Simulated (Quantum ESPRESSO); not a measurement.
Ba₂ScNbO₆, space group I4/mmm (No. 139):

```yaml
crystal:
  lattice:
    - [0.00000, 4.10273, 4.22705]
    - [4.10273, 0.00000, 4.22705]
    - [4.10273, 4.10273, 0.00000]
  atoms:
    - { symbol: Ba, position: [0.25000, 0.25000, 0.25000] }
    - { symbol: Ba, position: [0.75000, 0.75000, 0.75000] }
    - { symbol: Sc, position: [0.50000, 0.50000, 0.50000] }
    - { symbol: Nb, position: [0.00000, 0.00000, 0.00000] }
    - { symbol: O, position: [0.75645, 0.24355, 0.24355] }
    - { symbol: O, position: [0.24355, 0.75645, 0.75645] }
    - { symbol: O, position: [0.24355, 0.75645, 0.24355] }
    - { symbol: O, position: [0.75645, 0.24355, 0.75645] }
    - { symbol: O, position: [0.24077, 0.24077, 0.75923] }
    - { symbol: O, position: [0.75923, 0.75923, 0.24077] }
```
The cell was made here from a computed Materials Project entry: strained by +2 % along the cube axis and by -1 % across it, atoms relaxed (PBE without dispersion, pw.x of a modified build of Quantum ESPRESSO, symmetry kept). The parent is Ba2ScNbO6 in Fm-3m; whether this form has been observed was not checked. Stability against distortions was not tested. The run has no spin polarisation.

```csv
site,Wyckoff letter,site symmetry
Ba,d,-4m2
Sc,b,4/mmm
Nb,a,4/mmm
O1,h,m2m
O2,e,4mm
```

Cores are frozen. Against all-electron runs on small test molecules, this scheme's |Vzz| missed by −11 % on Sc, −2 to +6 % on O. Ba, Nb had no test against all-electron runs. Spin–orbit coupling is left out, a limit on Ba.

Problem. Where does symmetry force the field gradient to vanish or to be axial, and what does PBE PAW (JTH datasets; density from pw.x of Quantum ESPRESSO, gradients reconstructed from it by a script) give?

Solution. 
| site | by symmetry | Vzz (a.u.) | η_Q |
|---|---|---|---|
| Ba | axial, η = 0 (an axis of order 3 or more) | 0.042 | 0.00 |
| Sc | axial, η = 0 (an axis of order 3 or more) | 0.300 | 0.00 |
| Nb | axial, η = 0 (an axis of order 3 or more) | 0.416 | 0.00 |
| O1 | η is free | 0.059 | 0.05 |
| O2 | axial, η = 0 (an axis of order 3 or more) | 0.091 | 0.00 |
